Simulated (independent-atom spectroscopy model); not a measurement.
# K₂SmPCO₇: ion backscattering

Material: K₂SmPCO₇, density 2.996 g/cm³ (from a DFT-relaxed cell). Calculated for a thin film: kinematic factor at the mean atomic weight, Rutherford cross section in the laboratory frame with L'Ecuyer screening, area = atoms × cross section. Energy loss, isotope splitting and nuclear resonances are left out, resolution is ideal, and atoms about as light as the ion give no peak.

Input settings:

```yaml
task: "rbs"
elements: ["K", "Sm", "P", "C", "O"]
counts: [2, 1, 1, 1, 7]
density: 2.996   # g/cm^3
ion: "Li"
ion_energy: 2.0   # MeV
scattering_angle: 170   # deg
```

Conditions: 2 MeV ⁷Li ions, scattering angle 170°.

```csv
energy (keV),assignment,relative intensity,kinematic factor,cross section (b/sr)
140,C,0.42,0.0702,0.0467
309,O,7.8,0.1544,0.124
801,P,5.4,0.4005,0.598
973,K,17.9,0.4867,0.998
1662,Sm,100.0,0.8308,11.1
```

Problem. How do the shares of the listed intensity compare with the atomic fractions?

Solution. Sm: 76.0 % of the intensity, 8.3 % of the atoms; K: 13.6 % of the intensity, 16.7 % of the atoms; O: 5.9 % of the intensity, 58.3 % of the atoms; P: 4.1 % of the intensity, 8.3 % of the atoms; C: 0.3 % of the intensity, 8.3 % of the atoms. The Rutherford cross section grows roughly as Z².
